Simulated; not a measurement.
MgGeN2 in space group Pna2_1 (No. 33; Mg on 4a, Ge on 4a, N on 4a, N on 4a), DFT-PBEsol with PAW potentials. The conduction-band minimum lies at Γ, with 1 equivalent valley. Second derivatives d²E/dk² of the lowest band at one valley (eV·Å²), along Cartesian directions:

| direction | d²E/dk² |
|---|---|
| [100] | 32.41 |
| [010] | 30.09 |
| [001] | 32.52 |
| [110] | 31.24 |
| [101] | 32.47 |
| [011] | 31.30 |

Q: Find the principal effective masses, the density-of-states mass and the conductivity mass.

A: Off-diagonal terms follow from H_xy = H[110] − (H_xx + H_yy)/2, and m*/mₑ = 7.620 eV·Å² over each eigenvalue: 0.23, 0.24, 0.25. One valley's DOS mass (m₁m₂m₃)^(1/3) = 0.24, conductivity mass 3/(Σ 1/mᵢ) = 0.24 mₑ.

Q: What effective density of states Nc follows at 300 K for parabolic valleys?

A: Nc = 2.509e19 × 1 × (0.24)^(3/2) ≈ 3.0e18 cm⁻³.

Symmetry was held in the PBEsol relaxation. Scalar-relativistic: spin–orbit coupling is off unless named, which matters more the heavier the elements.

Potentials: the later of the program's two PAW sets.

Edges and masses are those of Kohn–Sham bands, whose gap is no quasiparticle gap.
